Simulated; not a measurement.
An input (plane waves, PAW) for rocksalt-structured AcO that has something wrong with it:

```yaml
crystal:
  lattice:
    - [0.0, 2.6545524121, 2.6545524121]
    - [2.6545524121, 0.0, 2.6545524121]
    - [2.6545524121, 2.6545524121, 0.0]
  atoms:
    - { symbol: Ac, position: [0.5, 0.5, 0.5] }
    - { symbol: O, position: [0.0, 0.0, 0.0] }
basis:
  ecutwfc: 600
  ecutrho_ratio: 5
kpoints:
  mp_grid: { grid: [10, 10, 10] }
hamiltonian:
  xc: pbesol
  hubbard: { sites: [{ species: Ac, l: f, u_eff: -5.0 }] }
scf:
  occupations: { method: gaussian, width: 0.05 }
  max_iter: 80
output:
  forces: true
  stress: true
```

Launched as:
```sh
dft run input.yaml --threads 4 --pin off --max-ram 4096MiB --backend cpu --events-out ev --progress --plain --runs-dir out
```

Task: What is wrong with it?

Result: A negative U, which rewards fractional, paired occupations and so kills the moment. Against the sound input: hamiltonian.hubbard: {"sites": [{"species": "Ac", "l": "f", "u_eff": -5.0}]} (the cap on iterations is only a precaution).

What the program printed:

SCF trace (energy estimate counted from the last row):
| iteration | ΔE (eV) | density residual (eV) |
| --- | --- | --- |
| 1 | -2.243 | 1.11e1 |
| 2 | -0.134 | 6.08e-1 |
| 3 | 0.009 | 3.17e-2 |
| 4 | 1.9e-03 | 9.18e-4 |
| 5 | 2.4e-05 | 2.43e-5 |
| 6 | 0.000 | 3.51e-7 |
| 7 | 0.000 | 2.65e-9 |

```
SCF 1 converged in 7 iterations: F = -16423.688302 eV  dr2 = 2.65e-9
SCF converged after 7 iterations
Free energy (F): -16423.688302 eV
E sigma→0 (E₀):  -16423.687874 eV
Entropy (-TS):   -0.000856 eV (-0.428 meV/atom)
Fermi energy:    17.210831 eV
--- Forces (eV/Å), atoms counted from 1 ---
  atom   1  Ac     0.00000000     0.00000000     0.00000000
  atom   2  O      0.00000000     0.00000000     0.00000000
--- Stress (GPa, compression-positive) ---
       -7.198667       0.000000       0.000000
        0.000000      -7.198667       0.000000
        0.000000       0.000000      -7.198667
  P = ⅓ Tr σ = -7.1987 GPa (-71.987 kbar)
```

The run converged all the same; its pressure of -7 GPa shows the fault against the sound run's.  The run before the change (PBEsol, 600 eV, 10×10×10 mesh) gave:

```tsv
run	P (GPa)	gap on the mesh (eV)	cell moment (μB)	largest force component (eV/Å)
sound	0.0	metal	–	0.000
spoiled	-7.2	metal	–	0.000
```

The cell came from substitution into a structure type; whether the compound takes it is for experiment to say.

Of that run: The cell is a metal with an odd number of electrons, and spin polarisation wasn't tried.

Run times: of two timed runs behind this (inputs of 2 atoms), the shorter needed 1.5 s of wall time and the longer 3.9 s, on 4 threads (processor not recorded). Of these: PBEsol single point, 3.9 s. The program was a development build.
